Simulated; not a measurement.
LaN (rock salt)

```
CELL_PARAMETERS angstrom
      0.00000     2.62571     2.62571
      2.62571     0.00000     2.62571
      2.62571     2.62571     0.00000
ATOMIC_POSITIONS crystal
  La 0.50000 0.50000 0.50000
  N  0.00000 0.00000 0.00000
```

E(V) scan at fixed shape, V₀ the volume above. Symmetry pins the atoms to their sites.

Method: PBEsol (plane waves to 420 eV, PAW, scalar-relativistic). k mesh 15×15×15 (Γ-centred), Fermi-Dirac smearing 0.05 eV. The energy includes the smearing's −TS. Stress and pressure are positive under compression. At this level the bands of LaN touch or barely overlap. LaN is run without spin polarisation. LaN was relaxed with its symmetry unable to fall. The relaxation of LaN began in P3_121 and ended in this group. ΔE is measured from the relaxed starting cell. The last digit holds for this mesh only.

```tsv
V (Å³/atom)	ΔE (meV/atom)
17.016	28.8
17.234	18.1
17.451	10.0
17.668	4.4
17.885	1.1
18.103	0.0
18.320	1.0
18.537	4.1
18.754	withheld
18.972	15.7
19.189	24.1
```

**Question.** Fit a third-order Birch-Murnaghan form (E₀, V₀, B₀, B₀′ free) to the given rows and predict ΔE at V = 18.754.

**Answer.** Least squares on the 10 given rows: ΔE = E₀ + (9V₀B₀/16)·y²·[2 + (B₀′ − 4)y], y = (V₀/V)^(2/3) − 1, with V₀ = 18.103 Å³/atom, B₀ = 129.1 GPa (160.2 GPa = 1 eV/Å³; the term in eV is multiplied by 1000), B₀′ = 3.37, E₀ = 0.01 meV/atom; root-mean-square residual 0.03 meV/atom. At 18.754 the fit gives 9.0 meV/atom; the calculation gives 9.0 meV/atom, the same to the digits shown. For the pressure the fit gives -4.3 GPa against the computed -4.3 GPa.

(A scan under strain: stresses follow from slopes of the energy per volume, elastic moduli from its curvatures.)
